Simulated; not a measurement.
Input and command of a calculation (plane waves; scalar-relativistic PAW potentials unless the input names others):

```yaml
crystal:
  lattice:
    - [4.4361384442, 0.0, 0.0]
    - [0.0, 4.4361384442, 0.0]
    - [0.0, 0.0, 4.4361384442]
  atoms:
    - { symbol: Al, position: [0.0, 0.5, 0.5] }
    - { symbol: Al, position: [0.5, 0.0, 0.5] }
    - { symbol: Al, position: [0.5, 0.5, 0.0] }
    - { symbol: As, position: [0.0, 0.0, 0.0] }
basis:
  ecutwfc: 420
kpoints:
  mp_grid: { grid: [10, 10, 10] }
hamiltonian:
  xc: pbe
scf:
  occupations: { method: gaussian, width: 0.1 }
  mixing: { algorithm: broyden, beta: 1.5, ndim: 1, preconditioner: none }
  max_iter: 60
output:
  forces: true
  eigenvalues: true
  stress: true
```

```bash
dft run input.yaml --threads 1 --pin off --max-ram 1331MiB --backend cpu --events-out ev --progress --plain --runs-dir out
```

Question: Will this input run?

Answer: The program refuses it, because of mixing far too strong (scf.mixing: not typed → {"algorithm": "broyden", "beta": 1.5, "ndim": 1, "preconditioner": "none"}). Without that key it is accepted.

Abridged log:
```
Error: invalid value for `scf.mixing.beta`: must be finite and in (0, 1]; got 1.5
```